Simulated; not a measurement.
The relaxed structure here is a generated cell of CrGe: the first start was made by placing the elements on the sites of a structure type, and the end was not matched to a known phase here, so it may be hypothetical.

One stationary structure of CrGe. Computed with r2SCAN (plane waves to 500 eV, PAW, scalar-relativistic).

```
CELL_PARAMETERS angstrom
      0.00000     2.52403     2.52403
      2.52403     0.00000     2.52403
      2.52403     2.52403     0.00000
ATOMIC_POSITIONS crystal
  Ge 0.00000 0.00000 0.00000
  Cr 0.50000 0.50000 0.50000
```

**Question.** Find the space group and the Wyckoff positions (tolerance 0.01 Å).

**Answer.** Space group Fm-3m (No. 225); a = 5.0481 Å, b = 5.0481 Å, c = 5.0481 Å, α = 90.00°, β = 90.00°, γ = 90.00°

| atom | site | symmetry | x | y | z |
|---|---|---|---|---|---|
| Ge | 4a | m-3m | 0.0000 | 0.0000 | 0.0000 |
| Cr | 4b | m-3m | 0.5000 | 0.5000 | 0.5000 |

This is the rock salt type.

**Question.** Give the shortest distances between elements (the closest pairs, up to four, under 3.6 Å).

**Answer.** Cr–Ge 2.52 Å; Ge–Ge 3.57 Å; Cr–Cr 3.57 Å.

The volume per atom is 16.08 Å³, the band gap is no gap (metallic) and the density of states at the Fermi level comes out as about 0.73 states/eV/atom (0.05 eV Fermi–Dirac broadening, 16×16×16 k-mesh). The magnetic moment is net 1.22 μB/atom, ferromagnetic.

Spin state reached: ferromagnetic (net 1.22 μB/atom), from parallel starting moments; other spin orders were not run from this start.

The run could not lose the symmetry of its start, so the end can be a saddle point.

All atoms sit on sites fixed by symmetry, so only the cell could relax.
